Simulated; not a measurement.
A run. Input:

Input:
```yaml
crystal:
  lattice:
    - [1.9953902241, -4.9497314026, 0.0]
    - [1.9953902241, 4.9497314026, 0.0]
    - [0.0, 0.0, 3.6611771303]
  atoms:
    - { symbol: Sc, position: [0.1391966478, 0.8608033522, 0.25] }
    - { symbol: Sc, position: [0.8608033522, 0.1391966478, 0.75] }
    - { symbol: Si, position: [0.419371343, 0.580628657, 0.25] }
    - { symbol: Si, position: [0.580628657, 0.419371343, 0.75] }
kpoints:
  mp_grid: { grid: [11, 11, 11] }
hamiltonian:
  xc: r2scan
  pseudopotentials: { kind: paw }
scf:
  occupations: { method: gaussian, width: 0.05 }
relax:
  f_tol: 0.01
  max_steps: 60
  cell: { stress_tol: 0.015 }
output: { eigenvalues: true }
```

Output (shortened):

```
Pseudopotential: Sc, paw, valence charge 11
Pseudopotential: Si, paw, valence charge 4
Functional definition: r2SCAN
Crystal: 4 atoms, lattice volume = 72.320 Å³
Basis set: ecut = 500 eV, 1849 PW (Γ), exchange–correlation on 160×160×108 points (64 copies of the dense FFT grid, shifted against one another)
Bands: 19, of which v1, the nominal top of the filled ones, is band 15 counted from 1 (14 counted from 0)
Symmetry: 8 space group operations
Space group: Cmcm (ITA 63), of the structure as read, at distance tolerance 4.2e-5 Å
k-points: 216 of 1331
SCF iter   1: F=—  HF=-5562.768152 eV  |F-HF|=—  |Δ(HF+E_count)|=         —  Δρ=9.57e-3  dr2=6.96e-2  dr2_τ=2.26e-2  ethr=1.77e-3  ⟨swp⟩=5.5  Hψ=21785  notcnv=0
preconditioner: auto → Kerker (q_TF=auto, 2.356 Å⁻¹)
SCF iter   2: F=—  HF=-5562.838693 eV  |F-HF|=—  |Δ(HF+E_count)|=   7.05e-2  Δρ=4.20e-3  dr2=1.37e-2  dr2_τ=4.60e-4  ethr=2.32e-4  ⟨swp⟩=2.7  Hψ=9337  notcnv=0  defer=35
SCF iter   3: F=—  HF=-5562.837761 eV  |F-HF|=—  |Δ(HF+E_count)|=   9.32e-4  Δρ=1.20e-3  dr2=7.14e-4  dr2_τ=7.93e-5  ethr=4.57e-5  ⟨swp⟩=3.0  Hψ=8032  notcnv=0  defer=35
SCF iter   4: F=—  HF=-5562.838248 eV  |F-HF|=—  |Δ(HF+E_count)|=   4.88e-4  Δρ=3.17e-4  dr2=7.16e-5  dr2_τ=1.27e-6  ethr=2.38e-6  ⟨swp⟩=2.9  Hψ=6821  notcnv=0  defer=35
SCF iter   5: F=—  HF=-5562.838300 eV  |F-HF|=—  |Δ(HF+E_count)|=   5.11e-5  Δρ=4.96e-5  dr2=1.98e-6  dr2_τ=5.40e-8  ethr=2.39e-7  ⟨swp⟩=2.0  Hψ=5600  notcnv=0  defer=34
SCF iter   6: F=—  HF=-5562.838301 eV  |F-HF|=—  |Δ(HF+E_count)|=   1.97e-6  Δρ=1.33e-5  dr2=1.38e-7  dr2_τ=2.16e-9  ethr=6.61e-9  ⟨swp⟩=2.0  Hψ=5576  notcnv=0  defer=34
SCF iter   7: F=-5562.838302 eV  HF=-5562.838302 eV  |F-HF|=4.37e-9  |Δ(HF+E_count)|=   1.84e-7  Δρ=3.05e-6  dr2=6.55e-9  dr2_τ=1.93e-10  ethr=3.33e-10  ⟨swp⟩=6.1  Hψ=17070  notcnv=0
SCF 1 converged in 7 iterations: F = -5562.838302 eV  dr2 = 6.55e-9
relax step   1: F+E_penalty+E_count = -5562.83830166 eV  Δ(F+E_penalty+E_count) = +0.000e0 eV  max|allowed force component| = 2.153e-2 eV/Å  Δτ_max = 0.0000 Å  P = +0.009 GPa  Ω = 72.320 Å³  (7 SCF iters, dr2 threshold 1.00e-7 eV, accepted)
Crystal: 4 atoms, lattice volume = 72.294 Å³
Basis set: ecut = 500 eV, 1853 PW (Γ), exchange–correlation on 160×160×108 points (64 copies of the dense FFT grid, shifted against one another)
iter 1 solved again at ethr=2.23e-7 eV; its pass at ethr=3.10e-3 eV (dr2=6.69e-5 eV) is discarded
SCF iter   1: F=—  HF=-5562.837837 eV  |F-HF|=—  |Δ(HF+E_count)|=         —  Δρ=2.46e-4  dr2=6.46e-5  dr2_τ=8.22e-4  ethr=2.23e-7  ⟨swp⟩=2.0  Hψ=27017  notcnv=0
preconditioner: auto → Kerker (q_TF=auto, 2.356 Å⁻¹)
SCF iter   2: F=—  HF=-5562.838303 eV  |F-HF|=—  |Δ(HF+E_count)|=   4.66e-4  Δρ=1.39e-4  dr2=2.25e-5  dr2_τ=3.43e-7  ethr=2.15e-7  ⟨swp⟩=2.0  Hψ=7329  notcnv=0
SCF iter   3: F=—  HF=-5562.838300 eV  |F-HF|=—  |Δ(HF+E_count)|=   3.30e-6  Δρ=4.25e-5  dr2=1.98e-6  dr2_τ=9.47e-8  ethr=7.51e-8  ⟨swp⟩=2.4  Hψ=5394  notcnv=0
SCF iter   4: F=—  HF=-5562.838300 eV  |F-HF|=—  |Δ(HF+E_count)|=   4.49e-8  Δρ=1.81e-5  dr2=2.45e-7  dr2_τ=2.58e-8  ethr=6.59e-9  ⟨swp⟩=2.1  Hψ=5223  notcnv=0
SCF iter   5: F=-5562.838300 eV  HF=-5562.838300 eV  |F-HF|=7.07e-9  |Δ(HF+E_count)|=   9.12e-8  Δρ=5.26e-6  dr2=1.99e-8  dr2_τ=8.95e-10  ethr=9.66e-11  ⟨swp⟩=3.1  Hψ=16659  notcnv=0
SCF 2 converged in 5 iterations: F = -5562.838300 eV  dr2 = 1.99e-8
relax step   2: F+E_penalty+E_count = -5562.83830031 eV  Δ(F+E_penalty+E_count) = +1.353e-6 eV  max|allowed force component| = 1.194e-2 eV/Å  Δτ_max = 0.0026 Å  P = +0.057 GPa  Ω = 72.294 Å³  energy of the carried Pulay correction = +9.825e-6 eV  (5 SCF …
Crystal: 4 atoms, lattice volume = 72.331 Å³
iter 1 solved again at ethr=2.14e-7 eV; its pass at ethr=3.10e-3 eV (dr2=6.43e-5 eV) is discarded
SCF iter   1: F=—  HF=-5562.838084 eV  |F-HF|=—  |Δ(HF+E_count)|=         —  Δρ=1.88e-4  dr2=6.35e-5  dr2_τ=5.26e-4  ethr=2.14e-7  ⟨swp⟩=2.0  Hψ=26951  notcnv=0
preconditioner: auto → Kerker (q_TF=auto, 2.356 Å⁻¹)
SCF iter   2: F=—  HF=-5562.838372 eV  |F-HF|=—  |Δ(HF+E_count)|=   2.88e-4  Δρ=1.09e-4  dr2=2.55e-5  dr2_τ=1.66e-7  ethr=2.12e-7  ⟨swp⟩=2.0  Hψ=7246  notcnv=0
SCF iter   3: F=—  HF=-5562.838367 eV  |F-HF|=—  |Δ(HF+E_count)|=   5.65e-6  Δρ=3.47e-5  dr2=1.25e-6  dr2_τ=7.07e-8  ethr=8.50e-8  ⟨swp⟩=2.0  Hψ=5387  notcnv=0
SCF iter   4: F=—  HF=-5562.838365 eV  |F-HF|=—  |Δ(HF+E_count)|=   1.84e-6  Δρ=1.80e-5  dr2=2.54e-7  dr2_τ=2.13e-8  ethr=4.16e-9  ⟨swp⟩=2.2  Hψ=5186  notcnv=0
SCF iter   5: F=—  HF=-5562.838365 eV  |F-HF|=—  |Δ(HF+E_count)|=   5.48e-8  Δρ=5.34e-6  dr2=2.38e-8  dr2_τ=9.81e-10  ethr=8.48e-10  ⟨swp⟩=2.3  Hψ=5353  notcnv=0
SCF iter   6: F=—  HF=-5562.838365 eV  |F-HF|=—  |Δ(HF+E_count)|=   8.56e-9  Δρ=8.16e-7  dr2=5.28e-10  dr2_τ=2.70e-11  ethr=7.94e-11  ⟨swp⟩=2.0  Hψ=5605  notcnv=0
SCF iter   7: F=—  HF=-5562.838365 eV  |F-HF|=—  |Δ(HF+E_count)|=  5.71e-10  Δρ=2.35e-7  dr2=2.93e-11  dr2_τ=1.97e-12  ethr=1.76e-12  ⟨swp⟩=2.1  Hψ=6697  notcnv=0
SCF iter   8: F=-5562.838365 eV  HF=-5562.838365 eV  |F-HF|=0.00e0  |Δ(HF+E_count)|=  3.46e-11  Δρ=6.59e-8  dr2=3.15e-12  dr2_τ=4.39e-13  ethr=1.00e-12  ⟨swp⟩=5.6  Hψ=17562  notcnv=0
SCF 3 converged in 8 iterations: F = -5562.838365 eV  dr2 = 3.15e-12
relax step   3: F+E_penalty+E_count = -5562.83836492 eV  Δ(F+E_penalty+E_count) = -6.326e-5 eV  max|allowed force component| = 4.782e-3 eV/Å  Δτ_max = 0.0021 Å  P = -0.012 GPa  Ω = 72.331 Å³  energy of the carried Pulay correction = -4.090e-6 eV  (8 SCF iters, accepted)
Crystal: 4 atoms, lattice volume = 72.324 Å³
iter 1 solved again at ethr=1.47e-8 eV; its pass at ethr=3.10e-3 eV (dr2=4.40e-6 eV) is discarded
SCF iter   1: F=—  HF=-5562.838360 eV  |F-HF|=—  |Δ(HF+E_count)|=         —  Δρ=4.16e-5  dr2=4.35e-6  dr2_τ=1.93e-5  ethr=1.47e-8  ⟨swp⟩=1.6  Hψ=24072  notcnv=0
preconditioner: auto → Kerker (q_TF=auto, 2.356 Å⁻¹)
SCF iter   2: F=—  HF=-5562.838369 eV  |F-HF|=—  |Δ(HF+E_count)|=   9.67e-6  Δρ=2.50e-5  dr2=1.88e-6  dr2_τ=7.08e-9  ethr=1.45e-8  ⟨swp⟩=2.0  Hψ=6682  notcnv=0
SCF iter   3: F=—  HF=-5562.838370 eV  |F-HF|=—  |Δ(HF+E_count)|=   3.56e-7  Δρ=8.17e-6  dr2=5.19e-8  dr2_τ=2.81e-9  ethr=6.26e-9  ⟨swp⟩=2.0  Hψ=5423  notcnv=0
SCF iter   4: F=—  HF=-5562.838370 eV  |F-HF|=—  |Δ(HF+E_count)|=   4.33e-9  Δρ=4.44e-6  dr2=1.56e-8  dr2_τ=8.55e-10  ethr=1.73e-10  ⟨swp⟩=2.7  Hψ=5909  notcnv=0
SCF iter   5: F=—  HF=-5562.838370 eV  |F-HF|=—  |Δ(HF+E_count)|=   3.69e-9  Δρ=1.00e-6  dr2=8.78e-10  dr2_τ=5.73e-11  ethr=5.21e-11  ⟨swp⟩=2.3  Hψ=5591  notcnv=0
SCF iter   6: F=-5562.838370 eV  HF=-5562.838370 eV  |F-HF|=3.09e-11  |Δ(HF+E_count)|=  4.59e-10  Δρ=2.09e-7  dr2=2.40e-11  dr2_τ=2.18e-12  ethr=2.13e-12  ⟨swp⟩=4.0  Hψ=12941  notcnv=0
SCF 4 converged in 6 iterations: F = -5562.838370 eV  dr2 = 2.40e-11
relax step   4: F+E_penalty+E_count = -5562.83836979 eV  Δ(F+E_penalty+E_count) = -4.871e-6 eV  max|allowed force component| = 1.073e-3 eV/Å  Δτ_max = 0.0004 Å  P = +0.002 GPa  Ω = 72.324 Å³  energy of the carried Pulay correction = -1.475e-6 eV  (6 SCF …
Crystal: 4 atoms, lattice volume = 72.324 Å³
iter 1 solved again at ethr=7.55e-8 eV; its pass at ethr=3.10e-3 eV (dr2=2.26e-5 eV) is discarded
SCF iter   1: F=—  HF=-5562.838369 eV  |F-HF|=—  |Δ(HF+E_count)|=         —  Δρ=2.10e-6  dr2=3.48e-10  dr2_τ=3.23e-9  ethr=7.55e-8  ⟨swp⟩=3.0  Hψ=31602  notcnv=0
preconditioner: auto → Kerker (q_TF=auto, 2.356 Å⁻¹)
SCF iter   2: F=—  HF=-5562.838370 eV  |F-HF|=—  |Δ(HF+E_count)|=   7.84e-7  Δρ=1.10e-6  dr2=9.81e-11  dr2_τ=1.75e-10  ethr=1.16e-12  ⟨swp⟩=3.1  Hψ=8830  notcnv=0
SCF iter   3: F=—  HF=-5562.838370 eV  |F-HF|=—  |Δ(HF+E_count)|=   1.73e-9  Δρ=2.61e-7  dr2=8.54e-12  dr2_τ=9.84e-12  ethr=1.00e-12  ⟨swp⟩=2.0  Hψ=6945  notcnv=0
SCF iter   4: F=-5562.838370 eV  HF=-5562.838370 eV  |F-HF|=0.00e0  |Δ(HF+E_count)|=  8.28e-11  Δρ=3.50e-8  dr2=1.27e-12  dr2_τ=1.86e-14  ethr=1.00e-12  ⟨swp⟩=6.0  Hψ=18235  notcnv=0
SCF 5 converged in 4 iterations: F = -5562.838370 eV  dr2 = 1.27e-12
relax step   5: F+E_penalty+E_count = -5562.83837009 eV  Δ(F+E_penalty+E_count) = -3.005e-7 eV  max|allowed force component| = 1.078e-3 eV/Å  Δτ_max = 0.0000 Å  P = +0.002 GPa  Ω = 72.324 Å³  stress off target by 9.07e-3 GPa  SCF on the basis re-selected at …
basis re-selected at this cell: Δ(F+E_penalty+E_count) = -3.005e-7 eV, ΔP =  0.000 GPa vs the last step
the relaxation is at rest under the 8 symmetry operations that the run kept from its start: a minimum is not shown …
SCF converged after 4 iterations
Stability not checked: this state was not tested for a lower state beside it, because too few of the mixer's solves of this state at the end of the SCF gave a …
Free energy (F): -5562.838370 eV
Harris-Foulkes:  -5562.838370 eV  (|F-HF|=0.00e0)
Internal energy: -5562.836962 eV  (E = F + TS)
E sigma→0 (E₀):  -5562.837666 eV
Entropy (-TS):   -0.001408 eV (-0.352 meV/atom)
Fermi energy:    10.543591 eV
--- Per-component energies (eV) ---
  E_band       = -296.940954
  E_kinetic    = 608.226086
  E_local      = -1715.539247  (includes V_loc(G=0)·N_el)
  E_nonlocal   = 212.268330
  E_hartree    = 605.828375
  E_xc         = -307.305975
  E_vxc        = -388.224676  (∫ρ·V_xc dr)
  E_paw        = -2967.018963  (= ΣΔE_a)
  E_vpaw       = -247.992990  (= ΣTr[D̂ρ^β])
  E_aug_tail   = 0.000019  (compensation charges beyond the density's cutoff)
  E_vtau       = 22.664781  (kinetic-family band-sum trace: ∫τ·v_τ [+ j·A + Jᵃ·Aᵃ] dr)
  E_ewald      = -1998.665737
  E_core_change = -0.629850  (= ΣΔE_core)
  E_smearing   = -0.001408  (= −TS)
  E_closure    = 0.000000  (closes the sum)
  Σ components = -5562.838370   (vs F -5562.838370, Δ=0.00e0)
  [band-id]    e_kinetic+e_local+e_nonlocal+2·e_hartree+e_vxc+e_vpaw+e_augmentation_tail+e_vtau = -296.940947   (vs E_band -296.940954, Δ=7.40e-6)
--- Forces (eV/Å), atoms counted from 1 ---
  atom   1  Sc     0.00000000    -0.00107830     0.00000000
  atom   2  Sc     0.00000000     0.00107830     0.00000000
  atom   3  Si     0.00000000     0.00083472     0.00000000
  atom   4  Si     0.00000000    -0.00083472     0.00000000
  max |Σ_I F_I| component: 0.00e0 eV/Å
--- Stress (GPa, compression-positive) ---
       -0.000690       0.000000       0.000000
        0.000000       0.009071       0.000000
        0.000000       0.000000      -0.002984
  P = ⅓ Tr σ = 0.0018 GPa (0.018 kbar)
--- Band table (eV; the first three rows and the last of 216) ---
  k-point 0: bands = ["-40.8726", "-40.8353", "-18.6404", "-18.5577", "-18.5234", "-18.5195", "-18.4260", "-18.4235", "-1.1046", "4.2488", "7.0158", "8.0546", "8.7952", "9.3428", "10.6149", "11.2367", "12.0910", "12.5747", "12.5907"]
  k-point 1: bands = ["-40.8714", "-40.8357", "-18.6355", "-18.5562", "-18.5241", "-18.5233", "-18.4322", "-18.4297", "-1.0077", "4.2827", "7.0848", "7.8618", "8.0641", "10.0989", "10.5605", "10.8601", "11.9910", "12.6044", "12.8757"]
  k-point 2: bands = ["-40.8681", "-40.8368", "-18.6214", "-18.5521", "-18.5362", "-18.5233", "-18.4557", "-18.4406", "-0.7197", "4.2986", "6.7901", "7.2812", "8.0953", "10.2189", "10.3207", "10.6821", "11.8851", "12.6645", "13.0220"]
  k-point 215: bands = ["-40.8492", "-40.8484", "-18.6434", "-18.6377", "-18.5377", "-18.5250", "-18.4420", "-18.4367", "1.5470", "2.4359", "5.5441", "6.3600", "8.8044", "9.1006", "10.2809", "10.6577", "11.9026", "12.3189", "12.7715"]
--- Relaxed structure (4 steps of the walk, 3 accepted, 1 SCFs on fresh bases) ---
  F+E_penalty+E_count = -5562.83837009 eV   max|allowed force component| = 1.078e-3 eV/Å   (the final SCF, on the basis selected at the relaxed cell)
  cell:  # Å, volume = 72.3242 Å³
    - [1.9970331717908747, -4.946520804402886, 0.0]
    - [1.9970331717908747, 4.946520804402886, 0.0]
    - [0.0, 0.0, 3.6607371709392025]
  atoms:
    - { symbol: Sc, position: [0.13910819295251575, 0.8608918070474842, 0.25] }
    - { symbol: Sc, position: [0.8608918070474842, 0.13910819295251575, 0.75] }
    - { symbol: Si, position: [0.41918904906682464, 0.5808109509331754, 0.25] }
    - { symbol: Si, position: [0.5808109509331754, 0.41918904906682464, 0.75] }
```

Cost: about 100 core-seconds (a rough figure) on shared cores.

The first step of the workflow began from a Materials Project structure, measured or hypothetical; the Crystallography Open Database copy checked does not list it. Its standing as an ambient phase is unchecked. The r²SCAN relaxation kept the symmetry of its start; whether a distortion lowers the energy is not shown. The run is not spin-polarised.

Potentials: the later of the program's two PAW sets.

The program is a plane-wave DFT code.
